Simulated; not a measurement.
ScTi3N (anti-perovskite, Pm-3m) at seven volumes, DFT-PBE with PAW potentials, scaled uniformly. One row is withheld.

```csv
V (Å³/atom),P (GPa)
13.942,15.28
14.402,?
14.861,4.37
15.321,0.00
15.781,-3.78
16.240,-7.04
16.700,-9.87
```

Problem. Fit the shown pressures and predict the withheld one.

Solution. Third-order Birch–Murnaghan: P = (3/2)B₀(x^(7/2) − x^(5/2))[1 + (3/4)(B′ − 4)(x − 1)] with x = (V₀/V)^(2/3). Least squares on the six rows gives V₀ = 15.321 Å³/atom, B₀ = 135.2 GPa, B′ = 3.84. At V = 14.402, x = 1.0421 and P = 9.42 GPa. The run itself gave 9.43 GPa.

The start of the workflow was typed in or built on a structure type; neither database checked (COD, Materials Project) lists it. Whether it is the stable phase at ambient conditions was not checked. The PBE relaxation kept the symmetry of its start; whether a distortion lowers the energy is not shown. The workflow began spin-polarised and lost its moments.

Potentials: the earlier of the program's two PAW sets.
